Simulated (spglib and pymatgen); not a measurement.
# Sr(AgGe)2 structure problem

The cell below is in an arbitrary setting: basis, origin, orientation and order of atoms are not standard.

```cif
data_Ag2Ge2Sr
_chemical_formula_sum 'Ag2 Ge2 Sr1'
_space_group_name_H-M_alt 'P 1'
_space_group_IT_number 1
_cell_length_a 11.68127
_cell_length_b 6.25230
_cell_length_c 8.88353
_cell_angle_alpha 80.443
_cell_angle_beta 62.253
_cell_angle_gamma 20.908
loop_
_space_group_symop_operation_xyz
  'x, y, z'
loop_
_atom_site_label
_atom_site_type_symbol
_atom_site_fract_x
_atom_site_fract_y
_atom_site_fract_z
_atom_site_occupancy
Ag1 Ag 0.33752 0.18578 0.09034 1
Ag2 Ag 0.83752 0.68578 0.59034 1
Ge1 Ge 0.20058 0.09660 0.72728 1
Ge2 Ge 0.97446 0.77496 0.95340 1
Sr1 Sr 0.58752 0.93578 0.34034 1
```

Question: Reduce this cell to its standard setting and name the space group.

Answer: Tetragonal, point group 4/mmm, Pearson symbol tI10; the primitive cell holds 5 atoms. Sites, in one of the equivalent choices of origin:

Space group I4/mmm (No. 139); a = 4.4624 Å, b = 4.4624 Å, c = 10.7953 Å, α = 90.00°, β = 90.00°, γ = 90.00°

```json
[
 {"atom": "Sr", "site": "2a", "symmetry": "4/mmm", "x": "0.0000", "y": "0.0000", "z": "0.0000"},
 {"atom": "Ag", "site": "4d", "symmetry": "-4m2", "x": "0.0000", "y": "0.5000", "z": "0.2500"},
 {"atom": "Ge", "site": "4e", "symmetry": "4mm", "x": "0.0000", "y": "0.0000", "z": "0.3869"}
]
```

Coordinates from mp-7879 of the Materials Project (computed, not measured). By spglib and pymatgen, symprec 0.01 Å.
